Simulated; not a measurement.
Input file for the program:

Input:
```yaml
crystal:
  lattice:
    - [-2.6050042149, 3.9708666347, 4.5673594449]
    - [2.6050042149, -3.9708666347, 4.5673594449]
    - [2.6050042149, 3.9708666347, -4.5673594449]
  atoms:
    - { symbol: K, position: [0.7013169271, 0.9513169271, 0.75] }
    - { symbol: K, position: [0.2986830729, 0.0486830729, 0.25] }
    - { symbol: Hg, position: [0.2831618656, 0.3371586503, 0.9460032154] }
    - { symbol: Hg, position: [0.7168381344, 0.6628413497, 0.0539967846] }
    - { symbol: Hg, position: [0.8911554349, 0.3371586503, 0.5539967846] }
    - { symbol: Hg, position: [0.1088445651, 0.6628413497, 0.4460032154] }
kpoints:
  mp_grid: { grid: [10, 10, 10] }
hamiltonian:
  xc: r2scan
  pseudopotentials: { kind: paw }
scf:
  occupations: { method: gaussian, width: 0.1 }
relax:
  f_tol: 0.01
  max_steps: 60
  cell: { stress_tol: 0.008 }
output: { eigenvalues: true }
```

Output (shortened):

```
Pseudopotential: K, paw, valence charge 9
Pseudopotential: Hg, paw, valence charge 20
Functional definition: r2SCAN
Crystal: 6 atoms, lattice volume = 188.981 Å³
Basis set: ecut = 500 eV, 4787 PW (Γ), exchange–correlation on 200×200×200 points (64 copies of the dense FFT grid, shifted against one another)
Bands: 59, of which v1, the nominal top of the filled ones, is band 49 counted from 1 (48 counted from 0)
Symmetry: 8 space group operations
Space group: Imma (ITA 74), of the structure as read, at distance tolerance 5.7e-5 Å
k-points: 171 of 1000
SCF 1 converged in 7 iterations: F = -58398.046329 eV  dr2 = 8.48e-8
relax step   1: F+E_penalty+E_count = -58398.04632936 eV  Δ(F+E_penalty+E_count) = +0.000e0 eV  max|allowed force component| = 9.123e-3 eV/Å  Δτ_max = 0.0000 Å  P = -0.011 GPa  Ω = 188.981 Å³  (7 SCF iters, dr2 threshold 1.00e-7 eV, accepted)
Crystal: 6 atoms, lattice volume = 188.948 Å³
Basis set: ecut = 500 eV, 4783 PW (Γ), exchange–correlation on 200×200×200 points (64 copies of the dense FFT grid, shifted against one another)
SCF 2 converged in 11 iterations: F = -58398.046641 eV  dr2 = 1.49e-9
relax step   2: F+E_penalty+E_count = -58398.04664131 eV  Δ(F+E_penalty+E_count) = -3.120e-4 eV  max|allowed force component| = 5.258e-3 eV/Å  Δτ_max = 0.0035 Å  P = -0.003 GPa  Ω = 188.948 Å³  energy of the carried Pulay correction = +1.016e-5 eV  (11 SCF …
Crystal: 6 atoms, lattice volume = 188.990 Å³
Basis set: ecut = 500 eV, 4751 PW (Γ), exchange–correlation on 200×200×200 points (64 copies of the dense FFT grid, shifted against one another)
SCF 3 converged in 11 iterations: F = -58398.047136 eV  dr2 = 3.15e-11
relax step   3: F+E_penalty+E_count = -58398.04713633 eV  Δ(F+E_penalty+E_count) = -4.950e-4 eV  max|allowed force component| = 4.212e-3 eV/Å  Δτ_max = 0.0133 Å  P = +0.012 GPa  Ω = 188.990 Å³  energy of the carried Pulay correction = +6.255e-6 eV  (11 SCF …
Crystal: 6 atoms, lattice volume = 189.211 Å³
SCF 4 converged in 8 iterations: F = -58398.047107 eV  dr2 = 2.41e-10
relax step   4: F+E_penalty+E_count = -58398.04710732 eV  Δ(F+E_penalty+E_count) = +2.901e-5 eV  max|allowed force component| = 6.472e-4 eV/Å  Δτ_max = 0.0018 Å  P = -0.010 GPa  Ω = 189.211 Å³  energy of the carried Pulay correction = -5.029e-5 eV  (8 SCF …
Crystal: 6 atoms, lattice volume = 189.107 Å³
SCF 5 converged in 7 iterations: F = -58398.047139 eV  dr2 = 1.38e-10
relax step   5: F+E_penalty+E_count = -58398.04713922 eV  Δ(F+E_penalty+E_count) = -3.189e-5 eV  max|allowed force component| = 1.746e-4 eV/Å  Δτ_max = 0.0003 Å  P = -0.001 GPa  Ω = 189.107 Å³  energy of the carried Pulay correction = -2.341e-5 eV  (7 SCF …
Crystal: 6 atoms, lattice volume = 189.107 Å³
SCF 6 converged in 7 iterations: F = -58398.047178 eV  dr2 = 4.74e-13
relax step   6: F+E_penalty+E_count = -58398.04717804 eV  Δ(F+E_penalty+E_count) = -3.882e-5 eV  max|allowed force component| = 1.791e-4 eV/Å  Δτ_max = 0.0000 Å  P = -0.001 GPa  Ω = 189.107 Å³  stress off target by 3.60e-3 GPa  SCF on the basis re-selected at …
SCF converged after 7 iterations
Free energy (F): -58398.047178 eV
Harris-Foulkes:  -58398.047178 eV  (|F-HF|=2.18e-11)
Internal energy: -58398.031842 eV  (E = F + TS)
E sigma→0 (E₀):  -58398.039510 eV
Entropy (-TS):   -0.015336 eV (-2.556 meV/atom)
Fermi energy:    9.150747 eV
--- Per-component energies (eV) ---
  E_band       = -2266.784574
  E_kinetic    = 2927.045430
  E_local      = -14626.606735  (includes V_loc(G=0)·N_el)
  E_nonlocal   = 317.747484
  E_hartree    = 6221.518948
  E_xc         = -1101.618838
  E_vxc        = -1535.386420  (∫ρ·V_xc dr)
  E_paw        = -41462.385514  (= ΣΔE_a)
  E_vpaw       = -1897.055278  (= ΣTr[D̂ρ^β])
  E_aug_tail   = 0.001582  (compensation charges beyond the density's cutoff)
  E_vtau       = 104.431499  (kinetic-family band-sum trace: ∫τ·v_τ [+ j·A + Jᵃ·Aᵃ] dr)
  E_ewald      = -10672.746118
  E_core_change = -0.988081  (= ΣΔE_core)
  E_smearing   = -0.015336  (= −TS)
  E_closure    =  0.000000  (closes the sum)
  Σ components = -58398.047178   (vs F -58398.047178, Δ=0.00e0)
--- Forces (eV/Å), atoms counted from 1 ---
  atom   1  K      0.00000000     0.00000000    -0.00009270
  atom   2  K      0.00000000     0.00000000     0.00009270
  atom   3  Hg     0.00000000     0.00007333     0.00017906
  atom   4  Hg     0.00000000    -0.00007333    -0.00017906
  atom   5  Hg     0.00000000    -0.00007333     0.00017906
  atom   6  Hg     0.00000000     0.00007333    -0.00017906
  max |Σ_I F_I| component: 1.39e-17 eV/Å
--- Stress (GPa, compression-positive) ---
       -0.001176       0.000000       0.000000
        0.000000       0.002209       0.000000
        0.000000       0.000000      -0.003599
  P = ⅓ Tr σ = -0.0009 GPa (-0.009 kbar)
--- Band table (eV; the first three rows and the last of 171) ---
  k-point 0: bands = ["-108.5148", "-108.5140", "-108.5132", "-108.5132", "-56.3476", "-56.3476", "-56.3451", "-56.3395", "-56.3335", "-56.3314", "-56.3301", "-56.3180", "-56.3155", "-56.3136", "-56.3081", "-56.3069", "-23.4982", "-23.4876", "-6.3264", …
  k-point 1: bands = ["-108.5148", "-108.5140", "-108.5133", "-108.5132", "-56.3476", "-56.3471", "-56.3451", "-56.3393", "-56.3341", "-56.3310", "-56.3299", "-56.3182", "-56.3166", "-56.3139", "-56.3075", "-56.3066", "-23.4979", "-23.4879", "-6.3235", …
  k-point 2: bands = ["-108.5147", "-108.5139", "-108.5135", "-108.5132", "-56.3473", "-56.3461", "-56.3452", "-56.3388", "-56.3354", "-56.3300", "-56.3296", "-56.3189", "-56.3184", "-56.3148", "-56.3063", "-56.3060", "-23.4970", "-23.4885", "-6.3150", …
  k-point 170: bands = ["-108.5145", "-108.5144", "-108.5137", "-108.5128", "-56.3489", "-56.3463", "-56.3442", "-56.3397", "-56.3391", "-56.3274", "-56.3233", "-56.3178", "-56.3169", "-56.3167", "-56.3150", "-56.3016", "-23.4954", "-23.4902", "-6.3439", …
--- Relaxed structure (5 steps of the walk, 5 accepted, 1 SCFs on fresh bases) ---
  F+E_penalty+E_count = -58398.04717804 eV   max|allowed force component| = 1.791e-4 eV/Å   (the final SCF, on the basis selected at the relaxed cell)
  cell:  # Å, volume = 189.1071 Å³
    - [-2.595786831136702, 4.0056988435053, 4.546743534767071]
    - [2.595786831136702, -4.0056988435053, 4.546743534767071]
    - [2.595786831136702, 4.0056988435053, -4.546743534767071]
  atoms:
    - { symbol: K, position: [0.6996621691188094, 0.9496621691188094, 0.75] }
    - { symbol: K, position: [0.30033783088119065, 0.050337830881190655, 0.25] }
    - { symbol: Hg, position: [0.2810575601219096, 0.3371371406778911, 0.9439204194440185] }
    - { symbol: Hg, position: [0.7189424398780905, 0.662862859322109, 0.05607958055598153] }
    - { symbol: Hg, position: [0.8932167212338729, 0.3371371406778913, 0.5560795805559816] }
    - { symbol: Hg, position: [0.1067832787661274, 0.6628628593221089, 0.4439204194440185] }
```

Cost: roughly 18 core-minutes on shared cores.

The first step of the workflow began from a Materials Project structure, measured or hypothetical; the Crystallography Open Database files this formula in space group No. 74, but the cells were not matched. Whether it is the stable phase at ambient conditions was not checked. Symmetry was held in the r²SCAN relaxation; its stability against distortions is not shown here. Spin–orbit coupling is left out wherever it is not named.

Potentials: the later of the program's two PAW sets.

The program is a plane-wave DFT code.
